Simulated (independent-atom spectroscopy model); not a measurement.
X-ray fluorescence of V₄CrFe₃O₁₆

Material: V₄CrFe₃O₁₆, density 3.727 g/cm³ (from a DFT-relaxed cell). Calculated with the Sherman equation for a thick sample under monochromatic light: primary fluorescence only, ideal detector. Only a fixed set of main lines is modelled (Kα, Kβ; from Sc Lℓ, Lη, Lα, Lβ1-4,6,15, Lγ1-3; from Gd Mα and Mβ, which are rough), and Siegbahn partners within 80 eV are merged at their weighted mean. Lines under 1 keV or 0.3 % are left out.

Conditions: 12 keV photons, incidence 60°, take-off 40° from the surface.

```
energy (keV)  assignment  relative intensity  depth (μm)
       4.950     V Kα1,2               100.0          13
       5.412    Cr Kα1,2                38.7          15
       5.427     V Kβ1,3                15.6          15
       5.947    Cr Kβ1,3                 2.5         7.8
       6.400    Fe Kα1,2                93.9         7.7
       7.058    Fe Kβ1,3                15.5         9.4
```

The depth is the 1/e sampling depth of each line in this geometry.

No peak is listed for O: its lines are not excited, lie outside the range or fall under the cut.
